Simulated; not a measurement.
**Question.** NaGa₄ in space group I4/mmm (No. 139; Ga on 4d, Na on 2a, Ga on 4e) is relaxed with the unnamed program at the PBE level (PAW). What lattice parameters of the conventional cell result?

**Answer.** a = 4.275 Å, c = 11.338 Å.

**Question.** Give the free coordinates with the occupied sites.

**Answer.** In one choice of origin and axes:

```csv
atom,site,symmetry,x,y,z
Ga,4d,-4m2,0.0000,0.5000,0.2500
Na,2a,4/mmm,0.0000,0.0000,0.0000
Ga,4e,4mm,0.0000,0.0000,0.3894
```

The workflow started from an entry of the Crystallography Open Database (COD). Its standing as an ambient phase is unchecked. Symmetry was held in the PBE relaxation; its stability against distortions is not shown here. Axis ratios of metals converge slowly with the k-mesh, so a and c are less sure than the volume.

Potentials: the later of the program's two PAW sets.
